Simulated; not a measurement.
**AcMnGe (BaPtSb-type structure)**

The computed numbers are results of PBEsol, scalar-relativistic (collinear spin) in a plane-wave PAW code at 600 eV, Γ-centred 8×8×8 mesh, 0.05 eV Gaussian smearing. The datasets are the program's generated set soft_2.

```xyz
3
Lattice="4.3765 0.0000 0.0000 -2.1882 3.7901 0.0000 0.0000 0.0000 4.4270" Properties=species:S:1:pos:R:3 pbc="T T T"
Ac    0.0000    0.0000    0.0000
Mn    2.1882    1.2634    2.2135
Ge    0.0000    2.5268    2.2135
```

The start was a prototype's sites filled with these elements, not a measured cell.

Magnetic state: ferromagnetic, site spin moments Mn 3.51 μB.

**Question.** Which orbitals carry the states at the Fermi level, and how many states are there?

**Answer.** Within 0.1 eV of it: Mn 3d 61 %, Ac 6d 21 %, Ge 4p 8 % (shares among the projected shells). The Fermi level sits on a steep edge: the density of states is 1.2, 2.1 and 6.3 states/eV per cell at −0.1, 0 and +0.1 eV.

Density of states (tetrahedra, averaged over 0.3 eV; states/eV per cell of 3 atoms; energy in eV from the Fermi level; projections on Löwdin-orthogonalised atomic orbitals, summed over sites):

```csv
E,total,Mn 3d up,Mn 3d down,Ge 4p,Ac 6d up,Ac 6d down
-4.90,0.0,0.0,0.0,0.0,0.0,0.0
-4.60,0.3,0.0,0.0,0.1,0.1,0.0
-4.30,1.2,0.2,0.0,0.4,0.2,0.0
-4.00,1.5,0.4,0.0,0.5,0.2,0.1
-3.70,2.0,0.6,0.0,0.6,0.1,0.2
-3.40,3.3,1.5,0.1,0.9,0.2,0.2
-3.10,4.1,2.4,0.1,0.8,0.2,0.2
-2.80,5.8,5.0,0.0,0.2,0.2,0.0
-2.50,3.6,2.4,0.1,0.4,0.2,0.1
-2.20,2.7,0.9,0.2,0.7,0.1,0.3
-1.90,2.7,0.4,0.4,1.0,0.1,0.4
-1.60,3.6,0.4,0.5,1.5,0.2,0.6
-1.30,1.7,0.3,0.2,0.6,0.2,0.2
-1.00,2.1,0.3,0.4,0.6,0.3,0.3
-0.70,2.3,0.2,0.4,0.6,0.3,0.4
-0.40,2.3,0.2,0.3,0.6,0.4,0.4
-0.10,1.5,0.1,0.6,0.3,0.2,0.2
0.20,6.1,0.1,3.7,0.3,0.6,0.6
0.50,2.6,0.1,1.2,0.1,0.7,0.2
0.80,4.1,0.1,2.4,0.2,0.5,0.5
1.10,3.5,0.0,1.7,0.3,0.3,0.8
1.40,1.5,0.0,0.7,0.1,0.1,0.4
1.70,1.6,0.0,0.5,0.1,0.1,0.6
2.00,1.1,0.1,0.1,0.1,0.4,0.1
2.30,1.3,0.1,0.0,0.1,0.5,0.0
2.60,1.3,0.1,0.1,0.1,0.5,0.1
2.90,2.5,0.1,0.4,0.2,0.6,0.4
3.20,2.6,0.1,0.3,0.2,0.6,0.4
3.50,3.1,0.0,0.4,0.2,0.5,0.7
3.80,3.5,0.0,0.3,0.2,0.6,0.7
4.10,3.7,0.0,0.2,0.2,0.6,0.6
4.40,4.1,0.0,0.2,0.2,0.6,0.6
4.70,4.4,0.0,0.1,0.2,0.5,0.6
5.00,5.9,0.0,0.1,0.3,0.7,0.7
```

Spin–orbit coupling, which matters for such heavy elements, is left out. The run wasn't fully tested for a lower electronic state. Site moments are of spin, integrated over atomic spheres. No antiparallel order was tried.

Run time: the run behind this (3 atoms in its input, 2 SCF iterations) took 1.9 min of wall time on 4 threads of Arm Neoverse N1, with a peak memory of 1.3 GiB. Command: `dft run input.yaml --threads 4 --pin off --max-ram 4096MiB --backend cpu --events-out ev --progress --plain --runs-dir out`. The host was shared, so the time is rough. The program was a development build.
